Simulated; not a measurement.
# Property card for SiSn

SiSn:
```xyz
2
Lattice="3.4439 0.0000 0.0000 0.0000 3.4439 0.0000 0.0000 0.0000 3.4439" Properties=species:S:1:pos:R:3 pbc="T T T"
Sn     0.0000     0.0000     0.0000
Si     1.7220     1.7220     1.7220
```

Space group Pm-3m (No. 221), CsCl type; conventional cell a = b = c = 3.4439 Å, α = β = γ = 90.00°.

Method: DFT-PBEsol with PAW potentials. The cell and atoms are relaxed at this level. Other levels are named where they apply.

Cell and energy:

```json
{
 "volume_per_atom": "20.42 Å³",
 "density": "5.97 g/cm³",
 "Formation energy from the elements (no fitted shifts)": "0.39 eV/atom"
}
```

Electronic structure:

```json
{
  "electronic_character": "metallic (no gap)",
  "Density of states at the Fermi level": "0.54 states/eV per atom (mean over ±0.08 eV)",
  "Gap with spin–orbit coupling": "none (metallic)"
}
```

Mechanics:

```json
{
  "Bulk modulus (Birch–Murnaghan fit)": "72.3 GPa",
  "Pressure derivative B′": "5.0",
  "Elastic constants (relaxed ions, GPa)": "C11 = 70.8, C12 = 73.0, C44 = 25.6",
  "mechanical_stability": "unstable (C has a negative eigenvalue)"
}
```

Phonons:

```json
{
  "highest_zone_centre_frequency": "152 cm⁻¹",
  "zone_centre_stability": "no imaginary mode at Γ"
}
```

A made-up cell: these elements were put on the sites of a structure type; neither database checked (COD, Materials Project) lists it. Its standing as an ambient phase is unchecked. Symmetry was held in the PBEsol relaxation. As this level gives no gap, shear constants depend on the k-mesh and smearing (Fermi–Dirac, 0.1 eV here). As this level gives no gap, phonon frequencies hold no LO–TO term and depend on the k-mesh and smearing (Fermi–Dirac, 0.1 eV here). The references are the lowest solids computed at this level, not always the standard phases. Spin–orbit coupling is left out wherever it is not named.

Potentials: the earlier of the program's two PAW sets. The files were generated under PBE; for other functionals the program regenerates the frozen cores, and for LDA and PBEsol the local potential too.
